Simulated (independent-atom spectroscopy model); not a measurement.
# Electron-excited X-ray lines of Li₄Cr₃Sn₃Sb₂O₁₆

Material: Li₄Cr₃Sn₃Sb₂O₁₆, density 5.111 g/cm³ (from a DFT-relaxed cell). Calculated thin-foil intensities (RBEB ionisation, xraylib yields and rates) for an ideal detector. Only a fixed set of main lines is modelled (Kα, Kβ; from Sc Lℓ, Lη, Lα, Lβ1-4,6,15, Lγ1-3; from Gd Mα and Mβ, which are rough), and Siegbahn partners within 80 eV are merged at their weighted mean. Lines under 0.5 % are left out.

Conditions: 120 keV beam, spectrum up to 20 keV.

```csv
energy (keV),assignment,relative intensity
0.500,Cr Lℓ,3.1
0.510,Cr Lη,0.91
0.525,"O Kα1,2",100.0
0.572,"Cr Lα1,2",19.4
0.581,Cr Lβ1,6.1
0.652,"Cr Lβ3,4",1.4
3.045,Sn Lℓ,1.3
3.188,Sb Lℓ,0.92
3.443,"Sn Lα1,2",33.8
3.604,"Sb Lα1,2",24.5
3.663,Sn Lβ1,14.3
3.734,"Sn Lβ3,4",5.9
3.844,Sb Lβ1,10.7
3.905,"Sn Lβ2,15",4.0
3.915,"Sb Lβ3,4",4.1
4.101,"Sb Lβ2,15",3.1
4.132,Sn Lγ1,1.7
4.349,Sb Lγ1,1.4
4.376,"Sn Lγ2,3",1.2
4.600,"Sb Lγ2,3",0.83
5.412,"Cr Kα1,2",35.2
5.947,"Cr Kβ1,3",4.5
```

Q: How do the shares of the listed intensity compare with the atomic fractions?

A: O: 36.0 % of the intensity, 57.1 % of the atoms; Cr: 25.4 % of the intensity, 10.7 % of the atoms; Sn: 22.4 % of the intensity, 10.7 % of the atoms; Sb: 16.3 % of the intensity, 7.1 % of the atoms. Ionisation cross sections and fluorescence yields differ from line to line. No peak is listed for Li (not excited, outside the range or under the cut).
